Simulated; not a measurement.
**Ga3Ni2 as a host for H**

Method: DFT PBE, scalar-relativistic, plane waves, PAW.

Plane waves to 420 eV, a k mesh through Γ of 12×12×6 on the computed 5-atom cell and Gaussian smearing (0.10 eV); no spin polarisation for the host; each changed cell takes a mesh and smearing chosen by its own gap and starts from the host's moments or customary ones, or runs without spin. Cells and atoms are relaxed to the nearest stationary point that keeps the symmetry of their start (forces under 0.02 to 0.04 eV/Å, stress under 0.1 to 0.2 GPa); energies are at zero smearing, without zero-point or thermal terms.

Relaxed host (gap on the mesh 0 eV):

```yaml
crystal:
  lattice:
    - [4.07617, 0.00000, 0.00000]
    - [-2.03809, 3.53007, 0.00000]
    - [0.00000, 0.00000, 4.92026]
  atoms:
    - { symbol: Ga, position: [0.00000, 0.00000, 0.00000] }
    - { symbol: Ga, position: [0.33333, 0.66667, 0.63947] }
    - { symbol: Ga, position: [0.66667, 0.33333, 0.36053] }
    - { symbol: Ni, position: [0.33333, 0.66667, 0.14124] }
    - { symbol: Ni, position: [0.66667, 0.33333, 0.85876] }
```

Cases: (1) 1 H in a 1×1×1 repeat of the cell, at (0.000 0.000 0.500) in fractions of that repeat, 2.45 Å from the nearest atom of the relaxed host.

Give the energy per H taken from half an H2 molecule (negative: uptake is favourable), the swelling and the final surroundings.

| case | formula | energy per H (eV) | ΔV (%) | principal strains (%) | nearest host atoms of the first H | gap (eV) |
| --- | --- | --- | --- | --- | --- | --- |
| 1 | Ga3Ni2H | 1.63 | +2.7 | +2.0 +2.0 -1.3 | 8 (Ga) from 2.43 Å | 0 |

Each ion keeps what symmetry its start has, so a lower place off a symmetric site can be missed, above all for H.

Relaxed structure of case 1:

```
CELL_PARAMETERS angstrom
4.15737 0.00000 0.00000
-2.07868 3.60038 0.00000
0.00000 0.00000 4.85689
ATOMIC_POSITIONS crystal
Ga 0.00000 0.00000 0.00000
Ga 0.33333 0.66667 0.62920
Ga 0.66667 0.33333 0.37080
Ni 0.33333 0.66667 0.12214
Ni 0.66667 0.33333 0.87786
H 0.00000 0.00000 0.50000
```

Cost: 2 runs of about 2.9 core-minutes in all, on Arm Neoverse V2 (shared hosts).